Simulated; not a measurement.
## Fields on a plane of Nb2O5 (space group C2/m)

```
CELL_PARAMETERS angstrom
      6.43410    -1.91019     0.00000
      6.43410     1.91019     0.00000
     -0.04552     0.00000     3.95801
ATOMIC_POSITIONS crystal
  Nb 0.85338 0.85338 0.93761
  Nb 0.14662 0.14662 0.06239
  O  0.85113 0.85113 0.48676
  O  0.14887 0.14887 0.51324
  O  0.00000 0.00000 0.00000
  O  0.68484 0.68484 0.00375
  O  0.31516 0.31516 0.99625
```

The slice is a (100) plane (indices of the conventional cell) through the point (0.851, 0.851, 0.487) (fractional), spanned by u = [1 -1 0] and v = [001] in vectors of this cell: u (3.82 Å) and v (3.96 Å, at 90° to u). It covers one period; positions are fractions (u, v).

Atoms on it: Nb at (0.00, 0.45); O at (0.00, 0.00). Other atoms lie within 1 Å of the plane.

Method: PBEsol (plane waves to 420 eV, PAW, scalar-relativistic). k mesh 9×9×8. These are valence fields of a PAW run, semicore shells included where kept as valence: close to a nucleus they are smooth pseudo fields. Nb2O5 is run without spin polarisation. Nb2O5 was relaxed with its symmetry unable to fall. This structure of Nb2O5 comes from the Materials Project and wasn't matched to a measured cell, so whether it has been observed is unchecked.

```
|  ..--::                        ::--..|
|    ....                        ....  |
|                                      |
|                                      |
|      ....                    ....    |
|    ..::......            ......::..  |
|  ..------::::....    ....::::------..|
|..::==++==----::::....::::----==++==::|
|..::======--------::::--------======::|
|....::::::::::--::....::--::::::::::..|
|..::----::....::..    ..::....::----::|
|..==%%**--......        ......--**%%==|
|..++@@%%==..                ..==%%@@++|
|  --**++--..                ..--++**--|
|  ..::::..                    ..::::..|
|                                      |
|                                      |
|    ..                            ..  |
|  ..::..                        ..::..|
|  ..--::                        ::--..|
```
Scale: ten equal steps from 0.000 (start of ' ') to 0.087 (end of '@'), in the order ' .:-=+*#%@'. Values: density of the lowest conduction band (whole band as if filled, smooth part) in e/Å³. The map has 19 points along u (two characters each, u = 0 at the left) and 20 along v (v = 0 in the bottom row). 

```
|99998877554422110000000011224455778899|
|99887766553322110000000011223355667788|
|77776655443322111111111111223344556677|
|66665544443322222222222222223344445566|
|55555544333333333344443333333333445555|
|66555544333344445555555544443333445555|
|77776655444444556666666655444444556677|
|88887766555555667777777766555555667788|
|99998877665566777788887777665566778899|
|99999988776666778888888877666677889999|
|99999988776666667788887766666677889999|
|99999988775555666677776666555577889999|
|99998877665555555566665555555566778899|
|88887766554444444444444444444455667788|
|77776655443333333333333333333344556677|
|77776655443333222222222222333344556677|
|88777766553322221111111122223355667777|
|99888866554422111100001111224455668888|
|99998877554422110000000011224455778899|
|99999977554422110000000011224455779999|
```
Scale: ten equal steps from -1.75 (start of '0') to 0.89 (end of '9'), in the order '0123456789'. Values: log₁₀ of the valence density in e/Å³. The map has 19 points along u (two characters each, u = 0 at the left) and 20 along v (v = 0 in the bottom row). The scale is logarithmic, as a density can span decades between atoms and voids.

| Quantity | Result |
|---|---|
| Density on the Nb–O line (1.78 Å) at its density minimum, 0.9 Å from Nb | 1.44 e/Å³ |
| ELF at that point | 0.4 |
| Character of the Nb–O contact (rough rule: ELF there above 0.7 covalent, below 0.2 ionic, polar between) | polar, between covalent and ionic |
| Element round which the density of the highest valence band (whole band, smooth part) is largest on this plane | O |
| Element round which the density of the lowest conduction band (whole band as if filled, smooth part) is largest on this plane | Nb |
